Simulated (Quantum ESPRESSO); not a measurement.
Field gradients of Mg3ZnO4 from PBE PAW (JTH datasets; density from pw.x of a modified build of Quantum ESPRESSO, gradients reconstructed from it by a script), 22.5 Ha, k-mesh 5×5×5 through Γ:

```
CELL_PARAMETERS angstrom
      4.29001     0.00000     0.00000
      0.00000     4.29001     0.00000
      0.00000     0.00000     4.29001
ATOMIC_POSITIONS crystal
  Zn 0.00000 0.00000 0.00000
  O  0.50000 0.00000 0.00000
  Mg 0.00000 0.50000 0.50000
  O  0.50000 0.50000 0.50000
  Mg 0.50000 0.00000 0.50000
  O  0.00000 0.00000 0.50000
  Mg 0.50000 0.50000 0.00000
  O  0.00000 0.50000 0.00000
```
The cell was made here from a computed Materials Project entry: one of 4 Mg replaced by Zn, cell and atoms relaxed (PBE without dispersion, pw.x of Quantum ESPRESSO, symmetry kept). The parent is MgO in Fm-3m. The swapped cell is a model, not a known phase. Stability against distortions was not tested.

Vzz is the sum of three terms, each taken along its main axis: the smooth valence density, the ions (nucleus and frozen core) with the augmentation charges of all other spheres, and the all-electron minus smooth density in the atom's own sphere. The split hangs on the datasets.  Cores are frozen. Against all-electron runs on small test molecules, this scheme's |Vzz| missed by −2 to +6 % on O.

| site | smooth valence density | ions and other spheres | own sphere | Vzz (a.u.) |
|---|---|---|---|---|
| O1 (atoms 2, 6, 8) | 0.050 | 0.051 | ___ | ___ |

Problem. Complete the blanks.

Solution. 
- O1 (atoms 2, 6, 8), own sphere: 0.309
- O1 (atoms 2, 6, 8), Vzz (a.u.): 0.410
